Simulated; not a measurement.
Input:

Input:
```yaml
crystal:
  lattice:
    - [5.2568146207, 0.0, 0.0]
    - [0.0, 5.0503925068, 0.0]
    - [0.0, 0.0, 5.0707959005]
  atoms:
    - { symbol: Zr, position: [0.0313437132, 0.2672175379, 0.247321472] }
    - { symbol: Zr, position: [0.9686562868, 0.7327824621, 0.747321472] }
    - { symbol: Zr, position: [0.5313437132, 0.7327824621, 0.247321472] }
    - { symbol: Zr, position: [0.4686562868, 0.2672175379, 0.747321472] }
    - { symbol: O, position: [0.367153048, 0.0700303695, 0.1086669576] }
    - { symbol: O, position: [0.632846952, 0.9299696305, 0.6086669576] }
    - { symbol: O, position: [0.867153048, 0.9299696305, 0.1086669576] }
    - { symbol: O, position: [0.132846952, 0.0700303695, 0.6086669576] }
    - { symbol: O, position: [0.2320411667, 0.5381790803, 0.0000115704] }
    - { symbol: O, position: [0.7679588333, 0.4618209197, 0.5000115704] }
    - { symbol: O, position: [0.7320411667, 0.4618209197, 0.0000115704] }
    - { symbol: O, position: [0.2679588333, 0.5381790803, 0.5000115704] }
kpoints:
  mp_grid: { grid: [5, 6, 6] }
basis: { xc_grid: 2 }
hamiltonian:
  xc: pbesol
  pseudopotentials: { kind: paw }
scf:
  occupations: { method: gaussian, width: 0.01 }
relax:
  f_tol: 0.002
  max_steps: 60
  cell: { stress_tol: 0.03 }
output: { eigenvalues: true }
```

Output (shortened):

```
Pseudopotential: Zr, paw, valence charge 12
Pseudopotential: O, paw, valence charge 6
Functional definition: PBEsol
Crystal: 12 atoms, lattice volume = 134.624 Å³
Basis set: ecut = 420 eV, 2621 PW (Γ), exchange–correlation on 72×72×72 points (8 copies of the dense FFT grid, shifted against one another)
Bands: 60, of which v1, the nominal top of the filled ones, is band 48 counted from 1 (47 counted from 0)
Symmetry: 4 space group operations
Space group: Pca21 (ITA 29), of the structure as read, at distance tolerance 5.1e-5 Å
k-points: 48 of 180 (time reversal used)
SCF iter   1: F=—  HF=-21022.967107 eV  |F-HF|=—  |Δ(HF+E_count)|=         —  Δρ=1.83e-2  dr2=3.70e-1  ethr=1.77e-3  ⟨swp⟩=5.2  Hψ=10706  notcnv=0  defer=17
preconditioner: auto → Resta (q_TF=auto, 2.579 Å⁻¹)
SCF iter   2: F=—  HF=-21022.881061 eV  |F-HF|=—  |Δ(HF+E_count)|=   8.60e-2  Δρ=4.74e-3  dr2=1.90e-2  ethr=3.85e-4  ⟨swp⟩=2.0  Hψ=5099  notcnv=0  defer=266
SCF iter   3: F=—  HF=-21022.877431 eV  |F-HF|=—  |Δ(HF+E_count)|=   3.63e-3  Δρ=1.80e-3  dr2=2.93e-3  ethr=1.98e-5  ⟨swp⟩=2.0  Hψ=4458  notcnv=0  defer=266
SCF iter   4: F=—  HF=-21022.877324 eV  |F-HF|=—  |Δ(HF+E_count)|=   1.07e-4  Δρ=3.14e-4  dr2=1.15e-4  ethr=3.06e-6  ⟨swp⟩=2.0  Hψ=4654  notcnv=0  defer=266
SCF iter   5: F=—  HF=-21022.877348 eV  |F-HF|=—  |Δ(HF+E_count)|=   2.40e-5  Δρ=2.58e-4  dr2=8.10e-5  ethr=1.20e-7  ⟨swp⟩=2.0  Hψ=4116  notcnv=0  defer=266
SCF iter   6: F=—  HF=-21022.877328 eV  |F-HF|=—  |Δ(HF+E_count)|=   1.97e-5  Δρ=3.67e-5  dr2=1.31e-6  ethr=8.43e-8  ⟨swp⟩=2.0  Hψ=3786  notcnv=0  defer=266
SCF iter   7: F=-21022.877329 eV  HF=-21022.877329 eV  |F-HF|=6.78e-8  |Δ(HF+E_count)|=   9.41e-7  Δρ=8.32e-6  dr2=8.50e-8  ethr=1.04e-10  ⟨swp⟩=9.5  Hψ=13097  notcnv=0
SCF 1 converged in 7 iterations: F = -21022.877329 eV  dr2 = 8.50e-8
relax step   1: F+E_penalty+E_count = -21022.87732929 eV  Δ(F+E_penalty+E_count) = +0.000e0 eV  max|allowed force component| = 7.427e-4 eV/Å  Δτ_max = 0.0000 Å  P = -0.041 GPa  Ω = 134.624 Å³  (7 SCF iters, dr2 threshold 1.00e-7 eV, accepted)
Crystal: 12 atoms, lattice volume = 134.597 Å³
Basis set: ecut = 420 eV, 2613 PW (Γ), exchange–correlation on 72×72×72 points (8 copies of the dense FFT grid, shifted against one another)
iter 1 solved again at ethr=1.22e-9 eV; its pass at ethr=3.10e-3 eV (dr2=1.17e-6 eV) is discarded
SCF iter   1: F=—  HF=-21022.877464 eV  |F-HF|=—  |Δ(HF+E_count)|=         —  Δρ=3.27e-5  dr2=9.69e-7  ethr=1.22e-9  ⟨swp⟩=2.2  Hψ=10330  notcnv=0
preconditioner: auto → Resta (q_TF=auto, 2.579 Å⁻¹)
SCF iter   2: F=—  HF=-21022.877460 eV  |F-HF|=—  |Δ(HF+E_count)|=   3.82e-6  Δρ=1.22e-5  dr2=1.60e-7  ethr=1.01e-9  ⟨swp⟩=2.0  Hψ=4416  notcnv=0
SCF iter   3: F=—  HF=-21022.877460 eV  |F-HF|=—  |Δ(HF+E_count)|=   1.85e-8  Δρ=6.51e-6  dr2=4.14e-8  ethr=1.66e-10  ⟨swp⟩=2.5  Hψ=4457  notcnv=0
SCF iter   4: F=-21022.877460 eV  HF=-21022.877460 eV  |F-HF|=4.00e-10  |Δ(HF+E_count)|=   1.06e-9  Δρ=1.03e-6  dr2=9.52e-10  ethr=4.99e-12  ⟨swp⟩=2.8  Hψ=10424  notcnv=0
SCF 2 converged in 4 iterations: F = -21022.877460 eV  dr2 = 9.52e-10
relax step   2: F+E_penalty+E_count = -21022.87746042 eV  Δ(F+E_penalty+E_count) = -1.311e-4 eV  max|allowed force component| = 4.921e-4 eV/Å  Δτ_max = 0.0001 Å  P = +0.010 GPa  Ω = 134.597 Å³  energy of the carried Pulay correction = +1.283e-4 eV  (4 SCF …
Crystal: 12 atoms, lattice volume = 134.597 Å³
iter 1 solved again at ethr=5.01e-9 eV; its pass at ethr=3.10e-3 eV (dr2=4.81e-6 eV) is discarded
SCF iter   1: F=—  HF=-21022.877374 eV  |F-HF|=—  |Δ(HF+E_count)|=         —  Δρ=2.70e-6  dr2=2.17e-9  ethr=5.01e-9  ⟨swp⟩=4.3  Hψ=20914  notcnv=0
preconditioner: auto → Resta (q_TF=auto, 2.579 Å⁻¹)
SCF iter   2: F=—  HF=-21022.877371 eV  |F-HF|=—  |Δ(HF+E_count)|=   3.43e-6  Δρ=1.25e-6  dr2=6.72e-10  ethr=2.26e-12  ⟨swp⟩=3.2  Hψ=6660  notcnv=0
SCF iter   3: F=—  HF=-21022.877371 eV  |F-HF|=—  |Δ(HF+E_count)|=  3.13e-10  Δρ=6.32e-7  dr2=2.17e-10  ethr=1.00e-12  ⟨swp⟩=1.0  Hψ=2880  notcnv=0
SCF iter   4: F=-21022.877371 eV  HF=-21022.877371 eV  |F-HF|=2.18e-11  |Δ(HF+E_count)|=  1.38e-10  Δρ=1.77e-7  dr2=3.28e-11  ethr=1.00e-12  ⟨swp⟩=3.0  Hψ=9423  notcnv=0
SCF 3 converged in 4 iterations: F = -21022.877371 eV  dr2 = 3.28e-11
relax step   3: F+E_penalty+E_count = -21022.87737084 eV  Δ(F+E_penalty+E_count) = +8.958e-5 eV  max|allowed force component| = 4.885e-4 eV/Å  Δτ_max = 0.0000 Å  P = +0.008 GPa  Ω = 134.597 Å³  stress off target by 1.13e-2 GPa  SCF on the basis re-selected at …
basis re-selected at this cell: Δ(F+E_penalty+E_count) = +8.958e-5 eV, ΔP = -0.002 GPa vs the last step
the relaxation is at rest under the 4 symmetry operations that the run kept from its start: a minimum is not shown …
SCF converged after 4 iterations
Stability not checked: this state was not tested for a lower state beside it, because too few of the mixer's solves of this state at the end of the SCF gave a …
Free energy (F): -21022.877371 eV
Harris-Foulkes:  -21022.877371 eV  (|F-HF|=2.18e-11)
Internal energy: -21022.877371 eV  (E = F + TS)
E sigma→0 (E₀):  -21022.877371 eV
Fermi energy:    13.129270 eV
--- Per-component energies (eV) ---
  E_band       = -297.512567
  E_kinetic    = 2746.236281
  E_local      = -4701.444785  (includes V_loc(G=0)·N_el)
  E_nonlocal   = 694.993498
  E_hartree    = 1544.838010
  E_xc         = -1234.194304
  E_vxc        = -1521.839049  (∫ρ·V_xc dr)
  E_paw        = -12814.336565  (= ΣΔE_a)
  E_vpaw       = -605.154296  (= ΣTr[D̂ρ^β])
  E_aug_tail   = 0.019848  (compensation charges beyond the density's cutoff)
  E_ewald      = -7259.934538
  E_core_change = 0.945185  (= ΣΔE_core)
  E_smearing   =  0.000000  (= −TS)
  E_closure    = 0.000000  (closes the sum)
  Σ components = -21022.877371   (vs F -21022.877371, Δ=0.00e0)
  [band-id]    e_kinetic+e_local+e_nonlocal+2·e_hartree+e_vxc+e_vpaw+e_augmentation_tail = -297.512483   (vs E_band -297.512567, Δ=8.32e-5)
--- Forces (eV/Å), atoms counted from 1 ---
  atom   1  Zr     0.00015549     0.00041256    -0.00026095
  atom   2  Zr    -0.00015549    -0.00041256    -0.00026095
  atom   3  Zr     0.00015549    -0.00041256    -0.00026095
  atom   4  Zr    -0.00015549     0.00041256    -0.00026095
  atom   5  O     -0.00001004     0.00040488     0.00007112
  atom   6  O      0.00001004    -0.00040488     0.00007112
  atom   7  O     -0.00001004    -0.00040488     0.00007112
  atom   8  O      0.00001004     0.00040488     0.00007112
  atom   9  O      0.00048849     0.00012477     0.00018951
  atom  10  O     -0.00048849    -0.00012477     0.00018951
  atom  11  O      0.00048849    -0.00012477     0.00018951
  atom  12  O     -0.00048849     0.00012477     0.00018951
  max |Σ_I F_I| component: 1.32e-6 eV/Å
--- Stress (GPa, compression-positive) ---
        0.003141       0.000000       0.000000
        0.000000       0.010531       0.000000
        0.000000       0.000000       0.011282
  P = ⅓ Tr σ = 0.0083 GPa (0.083 kbar)
--- Band table (eV; the first three rows and the last of 48) ---
  k-point 0: bands = ["-36.2142", "-36.1485", "-36.1474", "-36.1433", "-14.9017", "-14.8986", "-14.8790", "-14.4501", "-14.3609", "-14.3420", "-14.3375", "-14.3001", "-14.2788", "-14.1526", "-14.1255", "-14.1128", "-6.4966", "-5.3658", "-5.2031", "-5.1756", …
  k-point 1: bands = ["-36.2095", "-36.1484", "-36.1481", "-36.1474", "-14.8691", "-14.8589", "-14.8560", "-14.4857", "-14.3730", "-14.3539", "-14.3533", "-14.2991", "-14.2566", "-14.1642", "-14.1615", "-14.1370", "-6.3687", "-5.3473", "-5.2065", "-5.1487", …
  k-point 2: bands = ["-36.1965", "-36.1611", "-36.1482", "-36.1476", "-14.7906", "-14.7810", "-14.7530", "-14.5820", "-14.4630", "-14.3583", "-14.3398", "-14.3370", "-14.2392", "-14.2215", "-14.1940", "-14.1659", "-6.0254", "-5.3019", "-5.2207", "-5.2098", …
  k-point 47: bands = ["-36.1649", "-36.1649", "-36.1615", "-36.1615", "-14.8704", "-14.8704", "-14.8567", "-14.8567", "-14.2652", "-14.2652", "-14.2330", "-14.2330", "-14.1983", "-14.1983", "-14.1756", "-14.1756", "-5.5867", "-5.5867", "-5.5418", "-5.5418", …
--- Relaxed structure (2 steps of the walk, 2 accepted, 1 SCFs on fresh bases) ---
  F+E_penalty+E_count = -21022.87737084 eV   max|allowed force component| = 4.885e-4 eV/Å   (the final SCF, on the basis selected at the relaxed cell)
  cell:  # Å, volume = 134.5968 Å³
    - [5.256610716693945, 0.0, 0.0]
    - [0.0, 5.050043721206831, 0.0]
    - [0.0, 0.0, 5.070302237499185]
  atoms:
    - { symbol: Zr, position: [0.03134809505263654, 0.26721651034868704, 0.24731660747297884] }
    - { symbol: Zr, position: [0.9686519049473636, 0.7327834896513129, 0.7473166074729789] }
    - { symbol: Zr, position: [0.5313480950526366, 0.7327834896513129, 0.24731660747297884] }
    - { symbol: Zr, position: [0.46865190494736353, 0.26721651034868704, 0.7473166074729789] }
    - { symbol: O, position: [0.36715784352483327, 0.07004185769359313, 0.10867375309123051] }
    - { symbol: O, position: [0.6328421564751668, 0.9299581423064068, 0.6086737530912304] }
    - { symbol: O, position: [0.8671578435248334, 0.9299581423064068, 0.10867375309123051] }
    - { symbol: O, position: [0.13284215647516678, 0.07004185769359313, 0.6086737530912304] }
    - { symbol: O, position: [0.23205098127274085, 0.5381885307541737, 9.63943579066626e-6] }
    - { symbol: O, position: [0.7679490187272593, 0.46181146924582617, 0.5000096394357906] }
    - { symbol: O, position: [0.7320509812727409, 0.46181146924582617, 9.639435790666261e-6] }
    - { symbol: O, position: [0.2679490187272592, 0.5381885307541737, 0.5000096394357906] }
```

Cost: very roughly 100 core-seconds on shared cores.

Space group Pca2_1. Symmetry was held in the PBEsol relaxation. The run is not spin-polarised. Scalar-relativistic: spin–orbit coupling is off unless named, which matters more the heavier the elements.

Potentials: the later of the program's two PAW sets.

The program is a plane-wave DFT code.
